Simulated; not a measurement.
SnS in space group Pnma (No. 62; Sn on 4c, S on 4c) at seven volumes, the unnamed program at the r²SCAN level (PAW), shape and atoms relaxed at each. One row is withheld.

```csv
V (Å³/atom),P (GPa)
23.466,3.07
24.240,1.81
25.014,0.78
25.787,0.00
26.561,-0.58
27.335,?
28.108,-1.26
```

Task: Fit the shown pressures and predict the withheld one.

Result: Third-order Birch–Murnaghan: P = (3/2)B₀(x^(7/2) − x^(5/2))[1 + (3/4)(B′ − 4)(x − 1)] with x = (V₀/V)^(2/3). Least squares on the six rows gives V₀ = 25.800 Å³/atom, B₀ = 21.90 GPa, B′ = 8.70. At V = 27.335, x = 0.9622 and P = -0.98 GPa. The run itself gave -0.99 GPa.

The cell was relaxed with r²SCAN under the symmetry of its start. The volume moved by 53 % from the start of the relaxation. Scalar-relativistic: spin–orbit coupling is off unless named, which matters more the heavier the elements.

Potentials: the later of the program's two PAW sets.
